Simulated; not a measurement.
Pd:
```yaml
crystal:
  lattice:
    - [2.62683, 0.00000, 0.00000]
    - [-1.31342, 2.27490, 0.00000]
    - [0.00000, 0.00000, 26.00000]
  atoms:
    - { symbol: Pd, position: [0.00000, 0.00000, 0.50000] }
```
Free-standing layer in the xy plane with vacuum along z and no interaction between images.

Relaxed with PBE. Special points in fractions of this cell's reciprocal vectors: Γ (0.000, 0.000, 0.000); M (0.500, 0.000, 0.000); K (0.333, 0.333, 0.000).

**Question.** List the band energies nearest the Fermi level at these points for plane-wave PAW PBE with spin–orbit coupling.

**Answer.** In eV from the Fermi level; about four levels below and three above (degenerate sets whole), none deeper than 8.9 eV; … stands for higher levels left out; points with the same levels are listed once.

```tsv
k	below	above
Γ	-2.09 -2.09 -1.47 -1.47	0.04 0.04 0.26 0.26
M	-0.55 -0.55 -0.25 -0.25	0.95 0.95 3.83 3.83
K	-1.84 -1.84 -0.35 -0.35	…
```

Space group P6/mmm (flat triangular-type). The layer was typed in or built on a layer type; whether it exists free-standing was not checked. It is flat by the symmetry kept. Symmetry was held in the PBE relaxation; whether a distortion lowers the energy is not shown. The workflow began spin-polarised and lost its moments. The cell computed holds one atom, so no antiferromagnetic order was within reach.

Potentials: the later of the program's two PAW sets.
